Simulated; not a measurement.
Here is the system:

SrAg2Ge2:
```yaml
crystal:
  lattice:
    - [-2.22810, 2.22810, 5.41205]
    - [2.22810, -2.22810, 5.41205]
    - [2.22810, 2.22810, -5.41205]
  atoms:
    - { symbol: Sr, position: [0.00000, 0.00000, 0.00000] }
    - { symbol: Ag, position: [0.75000, 0.25000, 0.50000] }
    - { symbol: Ag, position: [0.25000, 0.75000, 0.50000] }
    - { symbol: Ge, position: [0.61321, 0.61321, 0.00000] }
    - { symbol: Ge, position: [0.38679, 0.38679, 0.00000] }
```

This is the r²SCAN-relaxed structure.

Problem. All from DFT-r²SCAN with PAW potentials, unless another level is named. Estimate the electronic character.

Solution. metallic (no gap).

Problem. Next, the formation energy from the elements (no fitted shifts)?

Solution. -0.37 eV/atom.

Problem. What about the density of states at the Fermi level?

Solution. 0.29 states/eV per atom (mean over ±0.08 eV).

Space group I4/mmm. The workflow started from a Materials Project entry (that database holds measured and hypothetical structures alike); the Crystallography Open Database files this formula in space group No. 139, but the cells were not matched. Whether it is the stable phase at ambient conditions was not checked. Symmetry was held in the r²SCAN relaxation; its stability against distortions is not shown here. The run is not spin-polarised. The references are the lowest solids computed at this level, not always the standard phases. Spin–orbit coupling is left out wherever it is not named.

Potentials: the later of the program's two PAW sets.
